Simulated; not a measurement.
Rb₂NaPdF₆:
```
Rb2NaPdF6
1.0
   -2.97793     2.97793     4.40376
    2.97793    -2.97793     4.40376
    2.97793     2.97793    -4.40376
Rb Na Pd F
2 1 1 6
Cartesian
  0.00000   2.97793   2.20188
  2.97793   0.00000   2.20188
  0.00000   0.00000   4.40376
  0.00000   0.00000   0.00000
  1.38838   1.38838   0.00000
  1.58955   1.58955   4.40376
  1.58955  -1.58955   4.40376
 -1.58955   1.58955   4.40376
  0.00000   0.00000   2.17795
  0.00000   0.00000   6.62956
```
The run started spin-polarised and ended ferromagnetic.

Relaxed with r²SCAN.

**Question.** Give charges and volumes of the independent atoms from Bader basins, r²SCAN in a plane-wave PAW code.

**Answer.** 

```csv
atom,Bader charge (e),Bader volume (Å³)
Rb1,+0.91,24.1
Na3,+0.90,7.6
Pd4,+1.59,11.9
F5,-0.69,14.5
F9,-0.77,15.2
```

Space group I4/mmm. The first step of the workflow began from a Materials Project structure, measured or hypothetical; the Crystallography Open Database copy checked does not list it. Its standing as an ambient phase is unchecked. Symmetry was held in the r²SCAN relaxation; whether a distortion lowers the energy is not shown. Spin order of the final state: ferromagnetic, chosen from 4 collinear starts compared on coarse meshes (ties went to the first, and starts can fall back to one state), not a proven ground state. Other orbital occupations within this spin state were not tried. No Hubbard U is applied.

Potentials: the later of the program's two PAW sets.
